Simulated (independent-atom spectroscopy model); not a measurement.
Simulated: angle-resolved photoelectron peak ratio of a uniform film on a substrate, with effective attenuation lengths from TPP-2M inelastic mean free paths (nominal band gaps) corrected for elastic scattering by the single-scattering albedo, Dirac-Hartree-Slater cross sections, magic-angle geometry in the dipole approximation. Angles are from the surface normal. Film Hf (12.42 g/cm³) on Si (2.33 g/cm³), photon energy 9251.7 eV, peaks Hf 3p3/2 (film) and Si 1s (substrate).

Attenuation lengths: 8.58 nm for the film peak in the film, 8.87 nm for the substrate peak in the film and 12.1 nm in the substrate.

Task: The model is R = R∞·[1 − exp(−d/(L_f cos θ))]/exp(−d/(L_s cos θ)), with L_f and L_s the lengths of the film and substrate peaks in the film, and R∞ = 2.626 the ratio of the two bulk signals. How thick is the film?

```tsv
emission angle (°)	film/substrate ratio
0	0.112
10	0.114
20	0.120
30	0.130
40	0.148
45	0.160
50	0.177
55	0.199
```

Result: d = 0.36 nm. At normal emission 1 − exp(−d/L_f) = 0.0411 and exp(−d/L_s) = 0.960, which gives R ≈ 0.112.
